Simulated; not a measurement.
## Trial inputs on NaB

The reference input for the program (plane-wave DFT with PAW):

```yaml
crystal:
  lattice:
    - [0.0, 2.683869, 2.683869]
    - [2.683869, 0.0, 2.683869]
    - [2.683869, 2.683869, 0.0]
  atoms:
    - { symbol: Na, position: [0.0, 0.0, 0.0] }
    - { symbol: B, position: [0.5, 0.5, 0.5] }
basis:
  ecutwfc: 420
kpoints:
  mp_grid: { grid: [8, 8, 8] }
hamiltonian:
  xc: pbe
scf:
  occupations: { method: gaussian, width: 0.1 }
output:
  forces: true
  stress: true
  eigenvalues: true
```

Command:

```bash
dft run input.yaml --threads 1 --pin off --max-ram 1331MiB --backend cpu --events-out ev --progress --plain --runs-dir out
```

The run converges in 6 SCF iterations on 29 irreducible k-points: pressure 0.08 GPa, no gap.

The inputs are trials, many of them unsound on purpose. Their numbers show the effect of the settings and aren't properties of the material. Each trial's input is given as a difference from the reference's; energies are extrapolated to zero smearing where there is one, and pressure is positive in compression. Charged cells sit in a uniform background, and their pressures hang on that convention.

Problem. Trial 1 (volume scaled):

```diff
 crystal:
   lattice:
-    - [0.0, 2.683869, 2.683869]
-    - [2.683869, 0.0, 2.683869]
-    - [2.683869, 2.683869, 0.0]
+    - [0.0, 3.0516432329, 3.0516432329]
+    - [3.0516432329, 0.0, 3.0516432329]
+    - [3.0516432329, 3.0516432329, 0.0]
+  symmetry: { detect: true }
 kpoints:
-  mp_grid: { grid: [8, 8, 8] }
+  mp_grid: { kspacing: 1.2 }
 scf:
-  occupations: { method: gaussian, width: 0.1 }
+  occupations: { method: methfessel_paxton, width: 0.12 }
+  convergence: { dr2_threshold: "1e-8 eV" }
+accuracy: high
+magnetization:
+  spin_polarized: true
```

What does the program give?

Solution. The run converges in 10 SCF iterations on 3 irreducible k-points: energy 114 meV per atom below the reference, pressure -6.29 GPa, no gap, cell moment 0.25 μB. It warns that no starting moments were given; that the state wasn't tested for a lower one; that the SCF threshold is loose for the stress.

Problem. Trial 2:

```diff
 kpoints:
-  mp_grid: { grid: [8, 8, 8] }
+  mp_grid: { kspacing: 0.41 }
 hamiltonian:
+  dispersion: d3bj
+dielectric:
+  field_mesh: kpoints
```

How does this run end?

Solution. The program refuses the input:

```text
Error: dielectric: with output.stress: true / relax.cell: / md.ensemble: npt_langevin / elastic: — a dielectric run assembles no stress — the request is not carried onto its reference SCF, so the run would end without the tensor the deck asked for; drop the stress request and compute the stress in a separate scf run of the same crystal
```

Next try, with these keys changed back:

```diff
-dielectric:
-  field_mesh: kpoints
```

The run converges in 6 SCF iterations on 10 irreducible k-points: pressure -0.83 GPa, no gap.

Problem. Trial 3:

```diff
 basis:
-  ecutwfc: 420
+  ecutwfc: "21 Ha"
 hamiltonian:
-  xc: pbe
+  xc: pbesol
 scf:
-  occupations: { method: gaussian, width: 0.1 }
+  occupations: { method: cold, width: 0.097 }
```

What happens?

Solution. The run converges in 5 SCF iterations on 29 irreducible k-points: pressure -1.08 GPa, no gap.

Problem. Trial 4:

```diff
 basis:
+  ecutrho_ratio: 5
```

What happens?

Solution. The run converges in 6 SCF iterations on 29 irreducible k-points: the reference's energy to 0.01 meV per atom, pressure 0.08 GPa, no gap.

Problem. Trial 5:

```diff
 crystal:
   lattice:
-    - [0.0, 2.683869, 2.683869]
-    - [2.683869, 0.0, 2.683869]
-    - [2.683869, 2.683869, 0.0]
+    - [0.0, 2.6820785598, 2.6820785598]
+    - [2.6820785598, 0.0, 2.6820785598]
+    - [2.6820785598, 2.6820785598, 0.0]
+total_charge: 15
 basis:
-  ecutwfc: 420
+  ecutwfc: 20.0
 kpoints:
-  mp_grid: { grid: [8, 8, 8] }
+  mp_grid: { grid: [9, 5, 3] }
 hamiltonian:
+  dispersion: d3bj
 scf:
+  max_iter: 64
 output:
-  stress: true
+  stress: false
+magnetization:
+  spin_polarized: true
```

What does the program give?

Solution. The program refuses the input:

```text
Error: inconsistent input (total_charge): 15 leaves -3.000 electrons of the 12 valence electrons — a charged cell must keep at least one electron
```

Next try, with these keys changed back:

```diff
-total_charge: 15
```

The program refuses the input:

```text
Error: inconsistent input (basis.ecutwfc, kpoints, scf.occupations.method): the automatic band count, capped at the 6 plane waves of the smallest per-k basis (k-point 6, counted from 0 among those solved), leaves no empty band above the 6 bands per channel that the deck's 12 electrons occupy …
```

Next try, with these keys changed back:

```diff
 basis:
-  ecutwfc: 20.0
+  ecutwfc: 420
```

The run converges in 10 SCF iterations on 68 irreducible k-points: no gap, cell moment 0.00 μB. It warns that no starting moments were given; that the state wasn't tested for a lower one; that the mesh lowers the symmetry.

Problem. Trial 6:

```diff
+total_charge: -1
 kpoints:
-  mp_grid: { grid: [8, 8, 8] }
+  mp_grid: { grid: [4, 5, 2] }
```

How does this run end?

Solution. The run converges in 8 SCF iterations on 22 irreducible k-points: pressure -13.13 GPa (with the neutralising background of the charged cell), no gap. It warns that the mesh lowers the symmetry.

Problem. Trial 7:

```diff
 crystal:
   atoms:
-    - { symbol: B, position: [0.5, 0.5, 0.5] }
+    - { symbol: B, position: [0.5, 0.5, 0.5], spin: -0.5 }
 kpoints:
-  mp_grid: { grid: [8, 8, 8] }
+  mp_grid: { grid: [1, 1, 1] }
 hamiltonian:
-  xc: pbe
+  xc: pbesol
 scf:
+  lower_state_search: "off"
+  max_iter: 8
+  convergence: { dr2_threshold: "1e-18 eV" }
 output:
-  stress: true
+  stress: false
+  populations: true
+  dos: {}
+magnetization:
+  spin_polarized: true
```

What happens?

Solution. The run stops unconverged after 8 SCF iterations:

```text
Error: did not converge after 8 iterations: magnetization_residual = 6.79e-7 (threshold 1.00e-18), under the density mixer `msr1`, which `scf.mixing.algorithm: auto` chose by the deck's other keys (type `scf.mixing.algorithm: msr1` to keep it); raise `scf.max_iter` …
```

Next try, with these keys changed back:

```diff
 scf:
-  max_iter: 8
-  convergence: { dr2_threshold: "1e-18 eV" }
+  max_iter: 54
```

The run converges in 9 SCF iterations on 1 irreducible k-point: no gap, cell moment -2.00 μB. It warns that the state wasn't tested for a lower one.

Problem. Trial 8:

```diff
 basis:
-  ecutwfc: 420
+  ecutrho_ratio: 5
 scf:
-  occupations: { method: gaussian, width: 0.1 }
+  occupations: { method: fixed }
+  convergence: { dr2_threshold: "1e-13 eV" }
+  max_iter: 76
```

What does the program give?

Solution. The run converges in 9 SCF iterations on 29 irreducible k-points: energy 158 meV per atom above the reference, pressure 2.38 GPa, no gap. It warns that bands overlap at the filling; that the bands looked metallic on the way.

Time and hardware: 10 of the runs behind this (inputs of 2 atoms; 1 unconverged or failed) lasted 1.3 to 7.5 s of wall time each (median 2.1 s), on one thread (processor not recorded). Among them: PBE single point (5 runs), 1.9 to 2.5 s each; PBEsol single point (2 runs), 1.9 to 2.8 s each; PBE+D3(BJ) single point (2 runs), 1.3 to 7.5 s each. Each time covers all that its run computed. The program was a development build.
